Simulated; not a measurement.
**Computed properties of CdTe**

CdTe (CsCl type, space group No. 221), a = 3.769 Å, b = 3.769 Å, c = 3.769 Å, α = 90.00°, β = 90.00°, γ = 90.00°.

Space group Pm-3m (No. 221), CsCl type; conventional cell a = 3.7686 Å, b = 3.7686 Å, c = 3.7686 Å, α = 90.00°, β = 90.00°, γ = 90.00°.

Method: the unnamed program at the r²SCAN level (PAW). Geometry: relaxed at this level of theory. Other levels are named where they apply.

### Cell and energy

- Volume per atom: 26.76 Å³
- Density: 7.45 g/cm³
- Formation energy from the elements (no fitted shifts): 0.066 eV/atom

### Electronic structure

Electronic character: metallic (no gap)
Density of states at the Fermi level: 0.80 states/eV per atom (mean over ±0.08 eV)

### Mechanics

* **Bulk modulus (Birch–Murnaghan fit)**: 49.7 GPa
* **Pressure derivative B′**: 5.1
* **Elastic constants (relaxed ions, GPa)**: C11 = 43.0, C12 = 52.9, C44 = -12.6
* **Mechanical stability**: unstable (C has a negative eigenvalue)

The cell is a constructed one: a structure type filled with these elements; neither database checked (COD, Materials Project) lists it. It is not the phase usual at ambient conditions (space group No. 216). The r²SCAN relaxation kept the symmetry of its start. As this level gives no gap, shear constants depend on the k-mesh and smearing (Fermi–Dirac, 0.1 eV here). The references are the lowest solids computed at this level, not always the standard phases. Spin–orbit coupling is left out wherever it is not named.

Potentials: the later of the program's two PAW sets.
